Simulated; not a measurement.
LaB6 (Pm-3m), relaxed and computed with several functionals (plane waves, PAW).

| functional | a (Å) | ΔH_f (eV/atom) | B₀ by P(V) fit (GPa) |
|---|---|---|---|
| PBE | 4.155 | -0.56 | 174 |
| PBEsol | 4.130 | -0.56 | 180 |
| r²SCAN | 4.152 | -0.63 | 180 |

All cells were relaxed under the symmetry of their starts (and spin orders); stability against distortions was not tested throughout. Scalar-relativistic: spin–orbit coupling is off unless named, which matters more the heavier the elements.

Potentials: the earlier of the program's two PAW sets. The files were generated under PBE; for other functionals the program regenerates the frozen cores, and for LDA and PBEsol the local potential too.

The program is a plane-wave DFT code.

Formation energies count from the lowest solids of the elements computed at the same level, not from gases.
